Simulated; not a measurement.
## Computed properties of CaCd₂P₂

CaCd2P2:
```yaml
crystal:
  lattice:
    - [4.24693, 0.00000, 0.00000]
    - [-2.12347, 3.67795, 0.00000]
    - [0.00000, 0.00000, 6.92755]
  atoms:
    - { symbol: Ca, position: [0.00000, 0.00000, 0.00000] }
    - { symbol: Cd, position: [0.33333, 0.66667, 0.63828] }
    - { symbol: Cd, position: [0.66667, 0.33333, 0.36172] }
    - { symbol: P, position: [0.66667, 0.33333, 0.76125] }
    - { symbol: P, position: [0.33333, 0.66667, 0.23875] }
```

Space group P-3m1 (No. 164); conventional cell a = b = 4.247 Å, c = 6.928 Å, α = β = 90.00°, γ = 120.00°.

Method: DFT-PBEsol with PAW potentials. Geometry: relaxed at this level of theory. Other levels are named where they apply.

### Cell and energy

```yaml
volume_per_atom: 21.64 Å³
density: 5.02 g/cm³
Formation energy from the elements (no fitted shifts): -0.60 eV/atom
```

### Electronic structure

```yaml
band_gap: 0.88 eV (direct)
valence_band_maximum: at Γ
conduction_band_minimum: at Γ
electron_effective_mass: 0.092, 0.092, 0.18 mₑ (principal values)
Electron effective mass with spin–orbit coupling: 0.092, 0.092, 0.17 mₑ (principal values)
Hole effective mass, band 1 of 2 at the edge: 0.46 along x, 0.69 along z (mₑ)
Hole effective mass, band 2 of 2 at the edge: 0.073 along x, 0.69 along z (mₑ)
Hole effective mass with spin–orbit coupling: 0.13, 0.13, 0.70 mₑ (principal values)
HSE06 gap on the PBEsol cell: 1.74 eV
Gap with spin–orbit coupling: 0.86 eV
```

### Mechanics

```yaml
Bulk modulus (Birch–Murnaghan fit): 62.7 GPa
Pressure derivative B′: 4.3
```

### Dielectric response

```yaml
Electronic dielectric constant ε∞ (DFPT): 12.1 (xx = yy), 11.7 (zz)
Born charges (a third of the trace): Ca +2.74, Cd +1.93, P -3.30 e
```

### Charges

```yaml
bader_charges: Ca +1.39, Cd +0.44, P -1.14 e
```

The workflow started from a Materials Project entry (that database holds measured and hypothetical structures alike); the Crystallography Open Database files this formula in space group No. 164, but the cells were not matched. Whether it is the stable phase at ambient conditions was not checked. Symmetry was held in the PBEsol relaxation; its stability against distortions is not shown here. The references are the lowest solids computed at this level, not always the standard phases. Spin–orbit coupling is left out wherever it is not named.

Potentials: the later of the program's two PAW sets.
